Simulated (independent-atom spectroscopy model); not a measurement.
CsDyW₂O₈: electron backscattering and penetration

Material: CsDyW₂O₈, density 7.656 g/cm³ (from a DFT-relaxed cell). Monte Carlo simulation with 6000 electron tracks, free-atom Dirac elastic cross sections and the Joy-Luo stopping power; no straggling, secondaries or channelling.

Beam tilt 0° from the normal.

| beam (keV) | backscatter coefficient | mean exit energy / beam energy | depth holding 99 % of tracks (nm) | median deposition depth (nm) | radius holding 90 % of exits (nm) |
| --- | --- | --- | --- | --- | --- |
| 3 | 0.36 | 0.72 | 74 | 22 | 32 |
| 7 | 0.38 | 0.73 | 250 | 72 | 120 |
| 10 | 0.38 | 0.74 | 420 | 120 | 210 |

Run: 0.60 s of CPU time on 1 thread of Intel(R) Xeon(R) Processor @ 2.60GHz (shared host), peak memory 0.87 GiB.
